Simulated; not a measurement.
**Y: one input, then a changed one**

The geometry is COD entry 9010984, unchecked; take it as a test cell. The listed cell was then made from it by scaling, straining or moving an atom.

First run: DFT, r2SCAN, PAW with the program's default frozen-core files, scalar-relativistic.

Command: `dft run input.yaml --threads 1 --pin off --max-ram 2048MiB --backend cpu --events-out ev --progress --plain --runs-dir out` The run took 18 s on 1 thread of Intel(R) Xeon(R) Platinum 8488C (Sapphire Rapids), with other jobs on the host, peak memory 0.6 GiB.

```yaml
crystal:
  lattice:
    - [3.7421797608, 0.0, 0.0]
    - [-1.8710898804, 3.2408227384, 0.0]
    - [0.0, 0.0, 5.879512896]
  atoms:
    - { symbol: "Y", position: [0.3333333333, 0.6666666667, 0.25] }
    - { symbol: "Y", position: [0.6666666667, 0.3333333333, 0.75] }
kpoints:
  mp_grid: { grid: [10, 10, 6] }
scf:
  occupations: { method: fermi_dirac, width: 0.05 }
hamiltonian:
  xc: r2scan
  pseudopotentials: { kind: paw }
output:
  forces: true
  stress: true
  efg: { contact_densities: true }
  write_density: true
  write_potential: true
  elf: true
  volumetric_format: npy
relax:
  f_tol: 0.005
  max_steps: 80
  cell: {}
```

Result: converged; relaxed volume 33.395 Å³/atom; 21 SCF iterations in all.

The input is then changed:

```diff
@@ -8,5 +8,5 @@
     - { symbol: "Y", position: [0.6666666667, 0.3333333333, 0.75] }
 kpoints:
-  mp_grid: { grid: [10, 10, 6] }
+  mp_grid: { grid: [7, 7, 4] }
 scf:
   occupations: { method: fermi_dirac, width: 0.05 }
@@ -18,8 +18,4 @@
   stress: true
   efg: { contact_densities: true }
-  write_density: true
-  write_potential: true
-  elf: true
-  volumetric_format: npy
 relax:
   f_tol: 0.005
```

Problem. Predict the outcome of the changed run.

Solution. It converged; energy at zero smearing -6.3 meV/atom from the first run; relaxed volume 33.455 Å³/atom; 21 SCF iterations in all.

The results part of its log:

```
basis re-selected at this cell: Δ(F+E_penalty+E_count) = +4.499e-4 eV, ΔP = -0.003 GPa vs the last step (what re-selecting the basis moved, of the pressure what is left beyond the Pulay correction that the steps carried, after the strain that the cell walked since its last selection, with what the two solves' SCF thresholds leave and, on support functions, any second-order correction that the steps lacked; it is no measure of the basis error at this ecutwfc). The dense FFT grid was sized anew with the basis: this SCF ran on 27×27×45 points, the steps before it on 30×30×45, so part of this shift can come from that change (see relax.cell in the input reference). This SCF's stress stands 4.78e-2 GPa from its target on what of the cell is left free (relax.cell.stress_tol is 5.00e-2 GPa) and its largest allowed force component is 6.48e-17 eV/Å (relax.f_tol is 5.00e-3 eV/Å): within both
SCF converged after 6 iterations
Free energy (F): -7719.441691 eV
Harris-Foulkes:  -7719.441691 eV  (|F-HF|=5.46e-12)
Internal energy: -7719.416825 eV  (E = F + TS)
E sigma→0 (E₀):  -7719.429258 eV
Entropy (-TS):   -0.024866 eV (-12.433 meV/atom)
Fermi energy:    9.155530 eV
--- Per-component energies (eV) ---
  E_band       = -265.302124
  E_kinetic    = 607.241646
  E_local      = -1239.130105  (includes V_loc(G=0)·N_el)
  E_nonlocal   = 99.637669
  E_hartree    = 391.882209
  E_xc         = -334.388329
  E_vxc        = -441.824170  (∫ρ·V_xc dr)
  E_paw        = -5683.265812  (= ΣΔE_a)
  E_vpaw       = -99.169052  (= ΣTr[D̂ρ^β])
  E_aug_tail   = 0.000007  (compensation charges beyond the density's cutoff)
  E_vtau       = 24.177454  (kinetic-family band-sum trace: ∫τ·v_τ [+ j·A + Jᵃ·Aᵃ] dr)
  E_ewald      = -1561.086202
  E_core_change = -0.307907  (= ΣΔE_core)
  E_smearing   = -0.024866  (= −TS)
  E_closure    = 0.000000  (closes the sum)
  Σ components = -7719.441691   (vs F -7719.441691, Δ=0.00e0)
--- Forces (eV/Å), atoms counted from 1 ---
  atom   1  Y     -0.00000000    -0.00000000    -0.00000000
  atom   2  Y     -0.00000000     0.00000000     0.00000000
  max |Σ_I F_I| component: 1.39e-17 eV/Å
--- Stress (GPa, compression-positive) ---
        0.034660      -0.000000       0.000000
        0.000000       0.034660      -0.000000
        0.000000      -0.000000      -0.047767
  P = ⅓ Tr σ = 0.0072 GPa (0.072 kbar)
--- PAW observables at the nuclei: V_zz in 10²¹ V/m², potentials from the cell's mean, atoms counted from 1 ---
  atom   1  Y  V_zz =    +3.630676   η = 0.0000   by run symmetry: allowed
            electrostatic potential = -5713.616612 V   contact ρ = 443576.119892 e/Å³
  atom   2  Y  V_zz =    +3.630676   η = 0.0000   by run symmetry: allowed
            electrostatic potential = -5713.616612 V   contact ρ = 443576.119892 e/Å³
--- Relaxed structure (3 steps of the walk, 3 accepted, 1 SCFs on fresh bases) ---
  F+E_penalty+E_count = -7719.44169121 eV   max|allowed force component| = 6.476e-17 eV/Å   (the final SCF, on the basis selected at the relaxed cell)
  cell:  # Å, volume = 66.9096 Å³
    - [3.683030847625882, 0.0, 0.0]
    - [-1.841515423812941, 3.189598276965748, 0.0]
    - [0.0, 0.0, 5.69570271972862]
  atoms:
    - { symbol: Y, position: [0.3333333333333333, 0.6666666666666666, 0.25] }
    - { symbol: Y, position: [0.6666666666666666, 0.3333333333333333, 0.7499999999999999] }
```
